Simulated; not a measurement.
NbAs:
```cif
data_AsNb
_chemical_formula_sum 'Nb1 As1'
_space_group_name_H-M_alt 'Pm-3m'
_space_group_IT_number 221
_space_group_name_Hall '-P 4 2 3'
_cell_length_a 3.18016
_cell_length_b 3.18016
_cell_length_c 3.18016
_cell_angle_alpha 90.000
_cell_angle_beta 90.000
_cell_angle_gamma 90.000
loop_
_atom_site_label
_atom_site_type_symbol
_atom_site_symmetry_multiplicity
_atom_site_Wyckoff_symbol
_atom_site_fract_x
_atom_site_fract_y
_atom_site_fract_z
_atom_site_occupancy
Nb1 Nb 1 a 0.00000 0.00000 0.00000 1
As1 As 1 b 0.50000 0.50000 0.50000 1
```

This is the PBEsol-relaxed structure.

Problem. All from PBEsol (plane waves, PAW), unless another level is named. Predict the highest zone-centre frequency.

Solution. 177 cm^-1.

Problem. Give the Poisson's ratio.

Solution. 0.24.

The cell is a constructed one: a structure type filled with these elements; neither database checked (COD, Materials Project) lists it. COD files the formula under space group No. 109, so this cell is another polymorph or a model. Whether it is the stable phase at ambient conditions was not checked. The cell was relaxed with PBEsol under the symmetry of its start; of distortions, only those at the zone centre were tested. The run is not spin-polarised. As this level gives no gap, phonon frequencies hold no LO–TO term and depend on the k-mesh and smearing (Fermi–Dirac, 0.1 eV here).

Potentials: the earlier of the program's two PAW sets. The files were generated under PBE; for other functionals the program regenerates the frozen cores, and for LDA and PBEsol the local potential too.
